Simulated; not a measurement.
**AcSe in the rocksalt structure**

Level of theory: DFT, PBE, scalar-relativistic, no spin polarisation; plane waves to 600 eV with PAW datasets, 10×10×10 k-mesh, Gaussian smearing of 0.05 eV. The datasets are the program's generated set soft_2.

```
CELL_PARAMETERS angstrom
0.00000 3.15713 3.15713
3.15713 0.00000 3.15713
3.15713 3.15713 0.00000
ATOMIC_POSITIONS crystal
Ac 0.50000 0.50000 0.50000
Se 0.00000 0.00000 0.00000
```

This is a trial structure made by placing the elements on a prototype's sites, so it needn't be the stable form.

Q: Which orbitals carry the states at the Fermi level, and how many states are there?

A: Within 0.1 eV of it: Ac 6d 74 %, Ac 5f 16 % (shares among the projected shells). The density of states at the Fermi level is about 1.2 states/eV per cell, averaged over 0.3 eV.

Density of states (tetrahedra, averaged over 0.4 eV; states/eV per cell of 2 atoms; energy in eV from the Fermi level; projections on Löwdin-orthogonalised atomic orbitals, summed over sites):

```csv
E,total,Ac 5f,Ac 6d,Se 4p,Ac 7s,Se 4s
-6.05,0.0,0.0,0.0,0.0,0.0,0.0
-5.65,0.4,0.0,0.1,0.2,0.1,0.0
-5.25,1.7,0.1,0.3,1.0,0.2,0.0
-4.85,1.7,0.1,0.3,1.1,0.2,0.0
-4.45,2.8,0.1,0.7,1.9,0.1,0.0
-4.05,3.8,0.1,0.8,2.7,0.0,0.0
-3.65,4.2,0.2,0.6,3.1,0.0,0.0
-3.25,0.4,0.0,0.0,0.3,0.0,0.0
-2.85,0.0,0.0,0.0,0.0,0.0,0.0
-2.45,0.0,0.0,0.0,0.0,0.0,0.0
-2.05,0.0,0.0,0.0,0.0,0.0,0.0
-1.65,0.1,0.0,0.1,0.0,0.0,0.0
-1.25,0.4,0.0,0.3,0.0,0.0,0.0
-0.85,0.6,0.1,0.5,0.0,0.0,0.0
-0.45,0.8,0.1,0.6,0.0,0.0,0.0
-0.05,1.2,0.2,0.9,0.1,0.0,0.0
0.35,1.3,0.2,0.8,0.1,0.1,0.0
0.75,1.3,0.2,0.8,0.1,0.1,0.0
1.15,1.5,0.3,0.9,0.1,0.1,0.0
1.55,2.0,0.4,1.2,0.1,0.2,0.1
1.95,2.5,0.6,1.4,0.2,0.2,0.1
2.35,2.7,0.7,1.4,0.2,0.2,0.1
2.75,3.8,1.2,1.9,0.2,0.3,0.1
3.15,3.6,1.4,1.5,0.2,0.2,0.1
3.55,2.9,1.4,1.1,0.1,0.1,0.0
3.95,5.5,3.6,1.3,0.2,0.2,0.1
4.35,6.0,4.3,1.0,0.1,0.2,0.1
4.75,11.3,8.5,1.8,0.2,0.3,0.2
5.15,7.7,6.0,0.8,0.4,0.2,0.1
```

The calculation's cell holds 37 valence electrons, an odd number. Without magnetic order each band takes two, so one stays part-filled and the crystal must be a metal. A formal count (Ac³⁺, Se²⁻) leaves 1 electron a formula unit beyond the anions' closed shells. It goes into the bands above the anion p states, which fits the metal found.

For elements this heavy, spin–orbit coupling would shift levels and gaps; it isn't included here. Spin polarisation wasn't tried.

A run of the PBE single point behind this (2 atoms in its input) needed 11 s of wall time on 2 threads of Intel Xeon 6975P-C (Granite Rapids). The command was `dft run input.yaml --threads 2 --pin off --max-ram 3072MiB --backend cpu --events-out ev --progress --plain --runs-dir out`. The host was shared, and the program was a development build.
